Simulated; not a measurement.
Mg₂Si (antifluorite type, space group Fm-3m)

```xyz
3
Lattice="0.0000 3.1822 3.1822 3.1822 0.0000 3.1822 3.1822 3.1822 0.0000" Properties=species:S:1:pos:R:3 pbc="T T T"
Si     0.0000     0.0000     0.0000
Mg     1.5911     1.5911     1.5911
Mg     4.7733     4.7733     4.7733
```

The atoms are displaced by Q × the pattern below (from a DFPT mode at Γ, largest move 1; Q in Å), at fixed cell. It is one choice among 3 degenerate patterns.

```json
[
 {"atom": "Mg2", "x": "0.000", "y": "0.000", "z": "1.000"},
 {"atom": "Mg3", "x": "0.000", "y": "0.000", "z": "-1.000"}
]
```

Atoms not listed stay in place.

Calculation: PBE (plane waves to 420 eV, PAW, scalar-relativistic). k mesh 9×9×9 (Γ-centred), Fermi-Dirac smearing 0.05 eV. E stands for the smeared free energy. As the smearing reaches across the gap at some points, energies and forces of such displacements shift with the k mesh and the smearing. Mg2Si was relaxed with its symmetry unable to fall. The PAW data are the program's earlier set. ΔE is measured from the undisplaced structure. The last digit holds for this mesh only.

```tsv
Q (Å)	ΔE (meV/cell)
-0.180	196.3
-0.150	134.4
-0.120	withheld
-0.090	47.5
-0.060	21.0
-0.030	5.2
0.000	0.0
0.030	5.2
0.060	21.0
0.090	47.5
0.120	withheld
0.150	134.4
0.180	196.3
```

Question: Fit an even polynomial form (powers 2, 4) to the given rows and predict ΔE at Q = -0.120.

Answer: Least squares on the 11 given rows: ΔE = (5791)·Q² + (8235)·Q⁴, in meV/cell with Q in Å; root-mean-square residual 0.04 meV/cell. At -0.120 the fit gives 85.1 meV/cell; the calculation gives 85.1 meV/cell, the same to the digits shown. The quadratic term alone would give 83.4 meV/cell.

(A displaced cell: forces are minus the slopes of the energy, force constants its curvatures, and phonons follow from these.)
